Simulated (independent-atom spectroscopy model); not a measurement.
## Ion backscattering of GdHo₃

Material: GdHo₃, density 8.553 g/cm³ (from a DFT-relaxed cell). Simulated ion backscattering from a thin film (Rutherford cross sections with L'Ecuyer screening, mean atomic weights, no energy loss or resonances); ideal resolution, and atoms about as light as the ion give no peak.

Conditions: 1.5 MeV ⁴He ions, scattering angle 120°.

```tsv
energy (keV)	assignment	relative intensity	kinematic factor	cross section (b/sr)
1390	Gd	30.4	0.9265	16.5
1395	Ho	100.0	0.9298	18.0
```

Question: How do the shares of the listed intensity compare with the atomic fractions?

Answer: Ho: 76.7 % of the intensity, 75.0 % of the atoms; Gd: 23.3 % of the intensity, 25.0 % of the atoms. The Rutherford cross section grows roughly as Z².
